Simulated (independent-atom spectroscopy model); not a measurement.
**X-ray reflectivity of Nb₂O₅ / Ru / GaN**

Calculated: specular X-ray reflectivity by Parratt recursion with Névot-Croce roughness and Henke factors; no beam divergence or background; θ is the grazing angle of incidence, not 2θ. Photon energy 8047.8 eV; layers from the top.

```tsv
layer	density (g/cm³)	thickness (nm)	roughness of its top (nm)
Nb₂O₅	4.26	11.2	0.28
Ru	11.11	24.6	0.45
GaN	6.15	substrate	0.62
```

```
θ (°)  log₁₀ R
 0.08    -0.01
 0.11    -0.01
 0.14    -0.02
 0.17    -0.03
  0.2    -0.03
 0.23    -0.04
 0.26    -0.06
 0.29    -0.08
 0.32    -0.12
 0.35    -0.20
 0.38    -0.32
 0.41    -0.35
 0.44    -0.35
 0.47    -0.61
  0.5    -0.88
 0.53    -0.95
 0.56    -1.59
 0.59    -1.79
 0.62    -1.78
 0.65    -2.15
 0.68    -2.53
 0.71    -3.15
 0.74    -2.41
 0.77    -1.98
  0.8    -2.00
 0.83    -2.37
 0.86    -2.53
 0.89    -2.30
 0.92    -2.36
 0.95    -2.83
 0.98    -4.08
 1.01    -4.04
 1.04    -3.94
 1.07    -3.38
  1.1    -2.98
 1.13    -2.97
 1.16    -3.25
 1.19    -3.24
 1.22    -2.96
 1.25    -2.93
```

The reflectivity stays below one half from 0.38° on. Away from its ends the grid shows 4 minima deeper than 0.02 in log₁₀ R, and log₁₀ R is -2.9 at 1.25°.
